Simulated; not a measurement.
A starting guess for SiS2:

```
CELL_PARAMETERS angstrom
      0.00000     2.73888     2.73888
      2.73888     0.00000     2.73888
      2.73888     2.73888     0.00000
ATOMIC_POSITIONS crystal
  Si 0.00000 0.00000 0.00000
  S  0.25000 0.25000 0.25000
  S  0.75000 0.75000 0.75000
```

### Question
What pressure does PBE in a plane-wave PAW code find here?

### Answer
27.3 GPa.

### Question
Cell and atoms are relaxed under the start's symmetry. What changes?

### Answer
The volume grows by 27.0 % and the energy changes by -257 meV/atom; space group Fm-3m. Structure at the end of this first relaxation, on a coarse k-mesh:
```
CELL_PARAMETERS angstrom
      0.00000     2.96590     2.96590
      2.96590     0.00000     2.96590
      2.96590     2.96590     0.00000
ATOMIC_POSITIONS crystal
  Si 0.00000 0.00000 0.00000
  S  0.25000 0.25000 0.25000
  S  0.75000 0.75000 0.75000
```

A made-up cell: these elements were put on the sites of a structure type; neither database checked (COD, Materials Project) lists it. COD files the formula under space group No. 72, 122, so this cell is another polymorph or a model. Its standing as an ambient phase is unchecked. The PBE relaxation kept the symmetry of its start; whether a distortion lowers the energy is not shown.

Potentials: the later of the program's two PAW sets.
